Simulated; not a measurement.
Y2N (anti-CdI2 type), relaxed with PBEsol (plane waves, PAW): a = 3.464 Å, b = 3.464 Å, c = 5.929 Å, α = 90.00°, β = 90.00°, γ = 120.00°.

| Quantity | Value |
|---|---|
| ΔH_f (eV/atom) | -1.16 |
| B₀ by P(V) fit (GPa) | 75.6 |

**Question.** The same phase is relaxed and computed with r²SCAN in the same code. What are the cell and these values now?

**Answer.** a = 3.5152 Å, b = 3.5152 Å, c = 5.9625 Å, α = 90.00°, β = 90.00°, γ = 120.00°.

- ΔH_f (eV/atom) = -1.20
- B₀ by P(V) fit (GPa) = 77.3

Constructed cells (a structure type filled with these elements, in neither database checked): Y2N, anti-CdI2 type. All cells were relaxed under the symmetry of their starts (and spin orders); stability against distortions was not tested throughout. Rows with no word on spin ran without spin polarisation. Spin–orbit coupling is left out wherever it is not named.

Potentials: the earlier of the program's two PAW sets. The files were generated under PBE; for other functionals the program regenerates the frozen cores, and for LDA and PBEsol the local potential too.

The program is a plane-wave DFT code.

Formation energies count from the lowest solids of the elements computed at the same level, not from gases.
